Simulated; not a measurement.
## MgCdS2 under strains and displacements

Computed with an electronic-structure code, DFT PBEsol, scalar-relativistic, plane waves, PAW.

Cutoff 420 eV; k points 8×8×6 on the computed 4-atom cell (Γ-centred); Gaussian smearing, width 0.02 eV; no spin polarisation.

Reference cell:

```yaml
crystal:
  lattice:
    - [3.80768, 0.00000, 0.00000]
    - [0.00000, 3.80768, 0.00000]
    - [0.00000, 0.00000, 5.38570]
  atoms:
    - { symbol: Mg, position: [0.50000, 0.50000, 0.50000] }
    - { symbol: Cd, position: [0.00000, 0.00000, 0.00000] }
    - { symbol: S, position: [0.00000, 0.00000, 0.50000] }
    - { symbol: S, position: [0.50000, 0.50000, 0.00000] }
```

Each variant moves atoms of this cell by the vectors given, if any (Å), and then applies a symmetric strain (tensor components, Cartesian axes). The reference cell isn't relaxed at this level. Energies are per atom at zero smearing, counted from the lowest variant. Pressure is positive in compression.

1. strain (xx yy zz yz xz xy, %) -0.62 -0.62 5.38 0.00 0.00 0.00
2. no strain; moves: Mg1 (0.000, 0.000, 0.225)
3. no strain; moves: S4 (0.000, 0.375, 0.000)
4. no strain; moves: S3 (-0.011, -0.012, 0.042)
5. strain (xx yy zz yz xz xy, %) -5.79 -5.79 0.21 0.00 0.00 0.00
6. strain (xx yy zz yz xz xy, %) -3.26 -3.26 2.74 0.00 0.00 0.00
7. strain (xx yy zz yz xz xy, %) -1.10 -1.10 7.90 0.00 0.00 0.00

| variant | ΔE (meV/atom) | P (GPa) | largest force (eV/Å) | gap on mesh (eV) | space group |
| --- | --- | --- | --- | --- | --- |
| 1 | 27.9 | -5.18 | 0.00 | 0 | P4/mmm |
| 2 | ? | ? | ? | ? | ? |
| 3 | 66.9 | -0.58 | 1.56 | 0.42 | Pmm2 |
| 4 | ? | ? | ? | ? | ? |
| 5 | 37.6 | 7.95 | 0.00 | 0 | P4/mmm |
| 6 | 2.8 | 0.31 | 0.00 | 0 | P4/mmm |
| 7 | 45.4 | -5.47 | 0.00 | 0 | P4/mmm |

Problem. Give the withheld rows.

Solution.
```tsv
variant	ΔE (meV/atom)	P (GPa)	largest force (eV/Å)	gap on mesh (eV)	space group
2	12.7	-2.48	0.57	0.08	P4mm
4	0.0	-3.11	0.23	0.11	P1
```

The smearing is narrow for a metal on this mesh.

Closed-shell ions balance this formula, and semilocal functionals make gaps too small, so «metal» can mean here that the functional has closed a real gap.

Cost: 7 timed runs behind this (PBEsol single point; inputs of 4 atoms) needed 11 to 70 s of wall time each (median 12 s), on one thread (processor not recorded). Launch command: `dft run input.yaml --threads 1 --pin off --max-ram 1331MiB --backend cpu --events-out ev --progress --plain --runs-dir out`. The program was a development build.
